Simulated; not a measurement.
A starting guess for CdSe:

```xyz
2
Lattice="0.0000 3.0850 3.0850 3.0850 0.0000 3.0850 3.0850 3.0850 0.0000" Properties=species:S:1:pos:R:3 pbc="T T T"
Se     4.6275     4.6275     4.6275
Cd     0.0000     0.0000     0.0000
```

Q: What pressure does PBEsol (plane waves, PAW) find here?

A: -2.0 GPa.

Q: Cell and atoms are relaxed under the start's symmetry. What changes?

A: The volume shrinks by 4.2 % and the energy changes by -8 meV/atom; space group F-43m. Structure at the end of this first relaxation, on a coarse k-mesh:
```xyz
2
Lattice="0.0000 3.0409 3.0409 3.0409 0.0000 3.0409 3.0409 3.0409 0.0000" Properties=species:S:1:pos:R:3 pbc="T T T"
Se     4.5613     4.5613     4.5613
Cd     0.0000     0.0000     0.0000
```

The cell was relaxed with PBEsol under the symmetry of its start.

Potentials: the later of the program's two PAW sets.
